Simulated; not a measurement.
Computed with DFT PBE, scalar-relativistic, plane waves, PAW. Cutoff 420 eV, Γ-centred meshes of about 0.25 Å⁻¹ or finer for metals and 0.3 Å⁻¹ for insulators (2π included), Gaussian smearing. No spin polarisation.

Structures of LaSi₂Ir₂, relaxed with PBE:

A.

```cif
data_structure
_symmetry_space_group_name_H-M 'I4/mmm'
_symmetry_Int_Tables_number 139
_cell_length_a 4.2625
_cell_length_b 4.2625
_cell_length_c 10.0998
_cell_angle_alpha 90.000
_cell_angle_beta 90.000
_cell_angle_gamma 90.000
_cell_volume 183.50
loop_
_atom_site_label
_atom_site_type_symbol
_atom_site_symmetry_multiplicity
_atom_site_Wyckoff_symbol
_atom_site_fract_x
_atom_site_fract_y
_atom_site_fract_z
_atom_site_occupancy
La1 La 2 a 0.00000 0.00000 0.00000 1
Si1 Si 4 d 0.00000 0.50000 0.25000 1
Ir1 Ir 4 e 0.50000 0.50000 0.13410 1
```

B.

```cif
data_structure
_symmetry_space_group_name_H-M 'P4/nmm:1'
_symmetry_Int_Tables_number 129
_cell_length_a 4.2186
_cell_length_b 4.2186
_cell_length_c 10.0083
_cell_angle_alpha 90.000
_cell_angle_beta 90.000
_cell_angle_gamma 90.000
_cell_volume 178.11
loop_
_atom_site_label
_atom_site_type_symbol
_atom_site_symmetry_multiplicity
_atom_site_Wyckoff_symbol
_atom_site_fract_x
_atom_site_fract_y
_atom_site_fract_z
_atom_site_occupancy
La1 La 2 c 0.50000 0.00000 0.24343 1
Si1 Si 2 c 0.50000 0.00000 0.62777 1
Si2 Si 2 a 0.00000 0.00000 0.00000 1
Ir1 Ir 2 c 0.00000 0.50000 0.12613 1
Ir2 Ir 2 b 0.50000 0.50000 0.50000 1
```

C.

```cif
data_structure
_symmetry_space_group_name_H-M 'I4/mmm'
_symmetry_Int_Tables_number 139
_cell_length_a 4.1418
_cell_length_b 4.1418
_cell_length_c 10.3653
_cell_angle_alpha 90.000
_cell_angle_beta 90.000
_cell_angle_gamma 90.000
_cell_volume 177.81
loop_
_atom_site_label
_atom_site_type_symbol
_atom_site_symmetry_multiplicity
_atom_site_Wyckoff_symbol
_atom_site_fract_x
_atom_site_fract_y
_atom_site_fract_z
_atom_site_occupancy
La1 La 2 a 0.00000 0.00000 0.00000 1
Si1 Si 4 e 0.00000 0.00000 0.37240 1
Ir1 Ir 4 d 0.00000 0.50000 0.25000 1
```

With PBE the energies per atom relative to A are: B −136 meV, C −152 meV.

Task: Does r2SCAN, as single points on these cells at 500 eV, keep the order?

Result: The order stays C < B < A.

| cell | group | coarse PBE screen (meV/atom, to 10) | PBE, fine mesh (meV/atom) | r2SCAN at the PBE cell (meV/atom) | r2SCAN pressure (GPa) | gap PBE (eV) | gap r2SCAN (eV) |
| --- | --- | --- | --- | --- | --- | --- | --- |
| A | I4/mmm | 0 | 0 | 0 | -2.0 | 0.00 | 0.00 |
| B | P4/nmm | -120 | -136 | -152 | -2.1 | 0.00 | 0.00 |
| C | I4/mmm | -150 | -152 | -175 | -2.1 | 0.00 | 0.00 |

Energies count from A, gaps are read on the mesh, and pressure is positive in compression.

The k mesh leaves some 4 meV/atom of noise in the energy of each metallic cell. These runs have no spin–orbit coupling, which can matter for Ir. Trial moments fell under 0.15 μB along the way in I4/mmm and P4/nmm; another start might hold them. With atoms moved at random, C came back. A and B had no clear such test and can be saddle points.

Wall times, where recorded: PBE single point (3 runs, 5 to 10 atoms), 39 to 72 s each on one thread; r2SCAN single point (3 runs, 5 to 10 atoms), 64 s to 2 min each on one thread; PBE cell relaxation (3 runs, 5 to 10 atoms), 3 to 7.6 min each on one thread; PBE phonon run, 5.9 min on 3 threads. They ran on Intel Xeon at 2.5 GHz (Skylake/Cascade Lake). Launch command of the longest: `dft run input.yaml --threads 1 --pin off --max-ram 2560MiB --backend cpu --events-out ev --progress --plain --runs-dir out`. Each time covers all that its run computed. The hosts were shared, and the program was a development build.
